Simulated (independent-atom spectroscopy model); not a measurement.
# Ion backscattering of Co₂Mo₄C

Material: Co₂Mo₄C, density 9.461 g/cm³ (from a DFT-relaxed cell). Simulated ion backscattering from a thin film (Rutherford cross sections with L'Ecuyer screening, mean atomic weights, no energy loss or resonances); ideal resolution, and atoms about as light as the ion give no peak.

Conditions: 2 MeV ⁴He ions, scattering angle 165°.

| energy (keV) | assignment | relative intensity | kinematic factor | cross section (b/sr) |
| --- | --- | --- | --- | --- |
| 512 | C | 0.41 | 0.2559 | 0.0384 |
| 1531 | Co | 20.6 | 0.7653 | 0.965 |
| 1697 | Mo | 100.0 | 0.8486 | 2.34 |
